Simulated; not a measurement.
Problem. Free-standing sheets of RuF2, 1H MX2-type layer and C2N, holey C2N-type layer are relaxed with PBE in a plane-wave PAW code. Aligned at the vacuum level, what band offsets and what type of junction result?

Solution. RuF2: VBM -7.23, CBM -6.48 eV; C2N: VBM -6.10, CBM -4.39 eV. Valence offset 1.12 eV (C2N higher), conduction offset 2.09 eV (RuF2 lower): type III (broken gap).

Mismatch of the primitive lattice constants: 3.101 against 8.321 Å, 62.7 %.

Natural alignment of Kohn–Sham levels: no interface dipole, strain or quasiparticle shift.

Spin orders computed, not proven ground states: RuF2, 1H MX2-type layer ferromagnetic. All cells were relaxed under the symmetry of their starts (and spin orders); stability against distortions was not tested throughout. Scalar-relativistic: spin–orbit coupling is off unless named, which matters more the heavier the elements. Constructed layers (a layer type filled with these elements): RuF2, 1H MX2-type layer.

Potentials: the later of the program's two PAW sets.
